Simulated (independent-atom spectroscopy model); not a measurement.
Simulated survey. Each area is atoms × Dirac-Hartree-Slater cross section × dipole angular factor (unpolarised light) × TPP-2M mean free path, with flat transmission and tabulated elemental binding energies, so there are no chemical shifts. The TPP-2M gap parameter is set to 0, which shortens the paths if the solid is an insulator. Listed are full shells bound by more than 14 eV, with kinetic energy above 150 eV and area above 1 % of the strongest (a doublet is listed only if both partners pass the cuts on binding and kinetic energy, and then whole if its stronger partner passes 1 %); Auger lines and the 2s levels of N, O and F are left out, and shallow levels are bands in real solids. Conditions: photon energy 1253.6 eV, 90° between source and analyser; density 6.886 g/cm³.

**Question.** Every element of the compound shows at least one peak. Which elements are present, and in what ratio?

| binding energy (eV) | relative intensity |
| --- | --- |
| 22.0 | 5.5 |
| 24.1 | 8.2 |
| 30.3 | 3.8 |
| 32.0 | 2.0 |
| 52.0 | 4.4 |
| 54.6 | 44.7 |
| 55.5 | 30.8 |
| 127.7 | 38.5 |
| 133.0 | 26.4 |
| 160.7 | 83.8 |
| 166.5 | 42.9 |
| 182.4 | 100.0 |
| 191.2 | 67.6 |
| 229.6 | 38.3 |
| 257.0 | 22.1 |
| 284.0 | 9.8 |
| 339.7 | 49.9 |
| 360.0 | 8.5 |
| 388.7 | 19.9 |
| 480.5 | 17.4 |

In this model the signal per atom, relative to the largest, is 0.770 for the peak at 127.7, 1.00 for the peak at 182.4, 0.419 for the peak at 160.7.

**Answer.** Yb₂EuSe₄. Assignments: 22.0 Eu 5p, 24.1 Yb 5p3/2, 30.3 Yb 5p1/2, 32.0 Eu 5s, 52.0 Yb 5s, 54.6 Se 3d5/2, 55.5 Se 3d3/2, 127.7 Eu 4d5/2, 133.0 Eu 4d3/2, 160.7 Se 3p3/2, 166.5 Se 3p1/2, 182.4 Yb 4d5/2, 191.2 Yb 4d3/2, 229.6 Se 3s, 257.0 Eu 4p3/2, 284.0 Eu 4p1/2, 339.7 Yb 4p3/2, 360.0 Eu 4s, 388.7 Yb 4p1/2, 480.5 Yb 4s. Intensity over signal per atom gives Eu 38.5/0.770 ≈ 50, Yb 100.0/1.00 ≈ 100, Se 83.8/0.419 ≈ 200, in the ratio 1 : 2 : 4.
